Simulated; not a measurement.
**Question.** Write an input for a single-point calculation of LiAc3 with PBEsol (scalar-relativistic), a cutoff of 600 eV (density cutoff 5 times that), a Γ-centred 6×6×6 mesh and Gaussian smearing of 0.05 eV, without spin polarisation. Forces, stress and eigenvalues are wanted. The structure:
```
CELL_PARAMETERS angstrom
5.5791315564 0.0000000000 0.0000000000
0.0000000000 5.5791315564 0.0000000000
0.0000000000 0.0000000000 5.5791315564
ATOMIC_POSITIONS crystal
Ac 0.5000000000 0.0000000000 0.5000000000
Ac 0.0000000000 0.5000000000 0.5000000000
Ac 0.5000000000 0.5000000000 0.0000000000
Li 0.0000000000 0.0000000000 0.0000000000
```

**Answer.** 
```yaml
crystal:
  lattice:
    - [5.5791315564, 0.0, 0.0]
    - [0.0, 5.5791315564, 0.0]
    - [0.0, 0.0, 5.5791315564]
  atoms:
    - { symbol: Ac, position: [0.5, 0.0, 0.5] }
    - { symbol: Ac, position: [0.0, 0.5, 0.5] }
    - { symbol: Ac, position: [0.5, 0.5, 0.0] }
    - { symbol: Li, position: [0.0, 0.0, 0.0] }
basis:
  ecutwfc: 600
  ecutrho_ratio: 5
kpoints:
  mp_grid: { grid: [6, 6, 6] }
hamiltonian:
  xc: pbesol
scf:
  occupations: { method: gaussian, width: 0.05 }
output:
  forces: true
  stress: true
  eigenvalues: true
```

Run as written, it has 66 valence electrons, 5743 plane waves at Γ, 48 symmetry operations and 20 irreducible k-points; it took 7 SCF iterations in all. It took of the order of 25 core-seconds on a shared host.

The chain of runs began from a structure of the Materials Project database, expanded in volume; all values here are this work's own. Such entries can be computed or ordered models and not known phases.
